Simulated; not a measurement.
## CdI2-type CmSe₂

Computed with an electronic-structure code (plane waves, PAW, 420 eV cutoff): PBE, scalar-relativistic, collinear spin, Γ-centred 10×10×6 mesh, 0.05 eV Gaussian smearing; PAW files: the program's generated set soft_2.

```
Cm Se
1.0
     4.23584    0.00000    0.00000
    -2.11792    3.66834    0.00000
     0.00000    0.00000    6.35027
Cm Se
1 2
Direct
  0.00000 0.00000 0.00000
  0.33333 0.66667 0.23254
  0.66667 0.33333 0.76746
```

This is a trial structure; measured cells of the compound in the Crystallography Open Database are in space group P4/nmm.

The geometry is fixed. Moments are started on Cm in several ways. q is the propagation vector of an order in a doubled cell, in units of this cell's reciprocal vectors; doubled cells take an equivalent mesh or are counted from a ferromagnetic run in the same cell, unless said otherwise. Energies count from the first row, the state in which the cell was relaxed.

The starts:
- ferromagnetic
- no spin polarisation
- antiparallel, q = (0, 0, 1/2)
- antiparallel, q = (0, 1/2, 0)

Task: Which start ends lowest?

Result: Lowest, alike within 0.5 meV/atom: ferromagnetic; antiparallel, q = (0, 0, 1/2).

| start | largest typed moment (μB) | ΔE (meV/atom) | gap on the mesh (eV) | P (GPa) | final spin moments (μB) |
| --- | --- | --- | --- | --- | --- |
| ferromagnetic | 7.08 | 0.0 | metal | 0.0 | Cm 6.44; Se -0.28 |
| no spin polarisation | 0.00 | 1528.6 | metal | -4.6 | none |
| antiparallel, q = (0, 0, 1/2) | 6.00* | 0.3 | metal | 0.0 | Cm 6.45, -6.45; Se -0.26, 0.26 |
| antiparallel, q = (0, 1/2, 0) | 6.00* | 35.9 | metal | 0.3 | Cm 6.43, -6.43; Se 0.12, -0.12 |

A star marks runs that didn't start from the typed moments alone: the program put its own moment for the open shell in their place.

The program noted a lower state or an instability beside: antiparallel, q = (0, 1/2, 0). The lower rows of the table may be what it saw.

The atoms aren't at rest in: no spin polarisation (forces up to 0.68 eV/Å); antiparallel, q = (0, 1/2, 0) (forces up to 0.11 eV/Å), so relaxing would lower these rows.

The row without spin polarisation prices the pairing of the open shell's electrons, not a magnetic ordering energy.

Only orders that fit these small cells were tried, so the real crystal's order may be another.

Without a U the 5f levels of Cm lie too near the Fermi level, so their share of the states there, and what hangs on it, is overstated. Spin–orbit coupling is left out. Site moments are of spin, integrated over atomic spheres. The structure is built of weakly bound layers, and this functional has no dispersion term, so their spacing and all that hangs on it (volume, the soft elastic constants, low modes, dielectric constants) are poorly given.

A lower state of the open shells can't be excluded.

Time and hardware: 6 of the runs behind this (inputs of 3 to 6 atoms) took 12 s to 2 min of wall time each (median 67 s), on 2 threads of Arm Neoverse V1. For example: PBE single point (4 runs, 3 to 6 atoms), 12 s to 2 min each; PBE fixed-volume relaxation (3 atoms), 89 s. Launch command: `dft run input.yaml --threads 2 --pin off --max-ram 3072MiB --backend cpu --events-out ev --progress --plain --runs-dir out`. Each time covers all that its run computed. The hosts were shared, so the times are rough. The program was a development build.
